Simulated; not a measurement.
A starting guess for Te:

```xyz
3
Lattice="4.4560 0.0000 0.0000 -2.2280 3.8590 0.0000 0.0000 0.0000 5.9210" Properties=species:S:1:pos:R:3 pbc="T T T"
Te     1.1746     0.0000     1.9737
Te    -0.5873     1.0172     3.9473
Te     1.6407     2.8418     0.0000
```

Q: What pressure and largest force component does r²SCAN+D4 in a plane-wave PAW code find here?

A: 0.8 GPa and 0.06 eV/Å.

Q: Cell and atoms are relaxed under the start's symmetry. What changes?

A: The volume grows by 3.1 % and the energy changes by -2 meV/atom; space group P3_121. Structure at the end of this first relaxation, on a coarse k-mesh:
```xyz
3
Lattice="4.5232 0.0000 0.0000 -2.2616 3.9172 0.0000 0.0000 0.0000 5.9249" Properties=species:S:1:pos:R:3 pbc="T T T"
Te     1.1749     0.0000     1.9750
Te    -0.5875     1.0175     3.9499
Te     1.6741     2.8996     0.0000
```

The r²SCAN+D4 relaxation kept the symmetry of its start. Spin–orbit coupling is left out wherever it is not named.

Potentials: the later of the program's two PAW sets.
